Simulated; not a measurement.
NiSi (space group P2_13)

```xyz
8
Lattice="4.4681 0.0000 0.0000 0.0000 4.4681 0.0000 0.0000 0.0000 4.4681" Properties=species:S:1:pos:R:3 pbc="T T T"
Si     2.9201     0.6860     1.5480
Si     3.7820     3.7820     3.7820
Si     0.6860     1.5480     2.9201
Si     1.5480     2.9201     0.6860
Ni     1.5681     3.8021     2.9000
Ni     0.6659     0.6659     0.6659
Ni     3.8021     2.9000     1.5681
Ni     2.9000     1.5681     3.8021
```

The volume is varied about the relaxed value V₀ at fixed cell shape. The atoms relax within the cell's symmetry.

Method: PBEsol (plane waves to 420 eV, PAW, scalar-relativistic). k mesh 11×11×11 (Γ-centred), Fermi-Dirac smearing 0.05 eV. E stands for the smeared free energy. NiSi is run without spin polarisation. NiSi was relaxed with its symmetry unable to fall. This structure of NiSi comes from the Materials Project and wasn't matched to a measured cell, so whether it has been observed is unchecked; the measured ambient cells at hand have space group No. 62. ΔE is measured from the relaxed starting cell. The last digit holds for this mesh only.

```
V (Å³/atom)  ΔE (meV/atom)
-----------  -------------
10.035                84.9
10.314                45.3
10.592                19.2
10.871                 4.6
11.150                 0.0
11.429                 4.2
11.707                15.9
11.986                34.0
12.265                57.8
```

### Question
What is the fitted pressure derivative B₀′?

### Answer
4.8.

### Question
What bulk modulus B₀ follows from a third-order Birch-Murnaghan fit?

### Answer
199 GPa. Check by three points about V = 11.150 Å³/atom, step 0.557: d²E/dV² ≈ (19 − 2·0 + 16) meV / 0.557² = 0.113 eV/Å⁶, and V·d²E/dV² × 160.2 = 201 GPa.

(Under strain, the slope of the energy per volume gives the stress and its curvature an elastic modulus.)
